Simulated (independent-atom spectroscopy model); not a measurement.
**X-ray reflectivity of NiO / Al₂O₃**

Calculated: specular X-ray reflectivity by Parratt recursion with Névot-Croce roughness and Henke factors; no beam divergence or background; θ is the grazing angle of incidence, not 2θ. Photon energy 8047.8 eV; layers from the top.

```
layer  density (g/cm³)  thickness (nm)  roughness of its top (nm)
  NiO             5.71            6.21                       0.91
Al₂O₃             3.95       substrate                       0.56
```

```tsv
θ (°)	log₁₀ R
0.1	0.00
0.15	-0.01
0.2	-0.01
0.25	-0.02
0.3	-0.34
0.35	-0.76
0.4	-1.07
0.45	-1.35
0.5	-1.64
0.55	-1.93
0.6	-2.24
0.65	-2.57
0.7	-2.91
0.75	-3.23
0.8	-3.45
0.85	-3.53
0.9	-3.55
0.95	-3.57
1	-3.61
1.05	-3.69
1.1	-3.81
1.15	-3.97
1.2	-4.16
1.25	-4.40
1.3	-4.70
1.35	-5.08
1.4	-5.59
1.45	-6.21
1.5	-6.21
1.55	-5.88
1.6	-5.69
1.65	-5.62
1.7	-5.63
1.75	-5.68
1.8	-5.79
1.85	-5.94
1.9	-6.13
1.95	-6.37
2	-6.65
2.05	-6.97
2.1	-7.28
2.15	-7.46
2.2	-7.45
2.25	-7.39
2.3	-7.36
2.35	-7.36
2.4	-7.41
2.45	-7.48
2.5	-7.59
2.55	-7.71
2.6	-7.85
2.65	-8.00
2.7	-8.15
2.75	-8.29
2.8	-8.42
2.85	-8.53
2.9	-8.63
2.95	-8.72
3	-8.82
3.05	-8.91
```

The reflectivity stays below one half from 0.3° on. Away from its ends the grid shows 2 minima deeper than 0.02 in log₁₀ R, and log₁₀ R is -8.9 at 3.05°.
